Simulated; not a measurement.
A starting guess for ZnSiP2:

```yaml
crystal:
  lattice:
    - [-2.60662, 2.60662, 5.13685]
    - [2.60662, -2.60662, 5.13685]
    - [2.60662, 2.60662, -5.13685]
  atoms:
    - { symbol: Zn, position: [0.75000, 0.25000, 0.50000] }
    - { symbol: Zn, position: [0.00000, 0.00000, 0.00000] }
    - { symbol: Si, position: [0.25000, 0.75000, 0.50000] }
    - { symbol: Si, position: [0.50000, 0.50000, 0.00000] }
    - { symbol: P, position: [0.13240, 0.12500, 0.50740] }
    - { symbol: P, position: [0.61760, 0.62500, 0.49260] }
    - { symbol: P, position: [0.37500, 0.86760, 0.99260] }
    - { symbol: P, position: [0.87500, 0.38240, 0.00740] }
```

Problem. What pressure and largest force component does LDA in a plane-wave PAW code find here?

Solution. 4.8 GPa and 0.32 eV/Å.

Problem. Cell and atoms are relaxed under the start's symmetry. What changes?

Solution. The volume grows by 4.7 % and the energy changes by -14 meV/atom; space group I-42d. Structure at the end of this first relaxation, on a 7×7×7 k-mesh:
```yaml
crystal:
  lattice:
    - [-2.65253, 2.65253, 5.19141]
    - [2.65253, -2.65253, 5.19141]
    - [2.65253, 2.65253, -5.19141]
  atoms:
    - { symbol: Zn, position: [0.75000, 0.25000, 0.50000] }
    - { symbol: Zn, position: [0.00000, 0.00000, 0.00000] }
    - { symbol: Si, position: [0.25000, 0.75000, 0.50000] }
    - { symbol: Si, position: [0.50000, 0.50000, 0.00000] }
    - { symbol: P, position: [0.13781, 0.12500, 0.51281] }
    - { symbol: P, position: [0.61219, 0.62500, 0.48719] }
    - { symbol: P, position: [0.37500, 0.86219, 0.98719] }
    - { symbol: P, position: [0.87500, 0.38781, 0.01281] }
```

The cell was relaxed with LDA under the symmetry of its start.

Potentials: the later of the program's two PAW sets.
